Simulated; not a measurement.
An input:

Input:
```yaml
crystal:
  lattice:
    - [2.1956600121, 1.2676648991, 7.1943552982]
    - [-2.1956600121, 1.2676648991, 7.1943552982]
    - [0.0, -2.5353297981, 7.1943552982]
  atoms:
    - { symbol: Zn, position: [0.4988710013, 0.4988710013, 0.4988710013] }
    - { symbol: Hg, position: [0.0020562884, 0.0020562884, 0.0020562884] }
    - { symbol: Te, position: [0.130009449, 0.130009449, 0.130009449] }
    - { symbol: Te, position: [0.6190772613, 0.6190772613, 0.6190772613] }
kpoints:
  mp_grid: { grid: [11, 11, 11] }
  band_path:
    path:
      - [[0.0, 0.0, 0.0], [0.5, 0.5, 0.5], [0.81263507, 0.18736493, 0.5]]  # Γ-T-H_2
      - [[0.5, -0.18736493, 0.18736493], [0.5, 0.0, 0.0], [0.0, 0.0, 0.0], [0.343682465, -0.343682465, 0.0]]  # H_0-L-Γ-S_0
      - [[0.656317535, 0.0, 0.343682465], [0.5, 0.0, 0.5], [0.0, 0.0, 0.0]]  # S_2-F-Γ
    npoints: 16
basis: { xc_grid: 2 }
hamiltonian:
  xc: lda
  pseudopotentials: { kind: paw }
scf:
  n_extra_bands: 8
  convergence: { dr2_threshold: 0.0000000001 }
  occupations: { method: gaussian, width: 0.05 }
checkpoint: { write: metal.run }
output:
  forces: true
  stress: true
  eigenvalues: true
  cutoff_correction: 700 eV
  dos:
    e_range: [-15.0, 12.0]
    de: 0.05
    nscf_kmesh: { grid: [17, 17, 17] }
    projected: { site_lists: { cell: [Hg, Te, Zn] } }
```

### Question
How many symmetry operations and irreducible k-points will the run report?

### Answer
6 operations, 146 of 1331 k-points.

### Question
With a cutoff of 420 eV, how many plane waves at Γ?

### Answer
2389.

It took around 6 core-minutes (rough) on shared server cores.

Space group R3m. The workflow started from a Materials Project entry (that database holds measured and hypothetical structures alike); the Crystallography Open Database copy checked does not list it. Its standing as an ambient phase is unchecked. The cell was relaxed with LDA under the symmetry of its start; its stability against distortions is not shown here. Spin–orbit coupling is left out wherever it is not named.

Potentials: the later of the program's two PAW sets.

The program is a plane-wave DFT code.
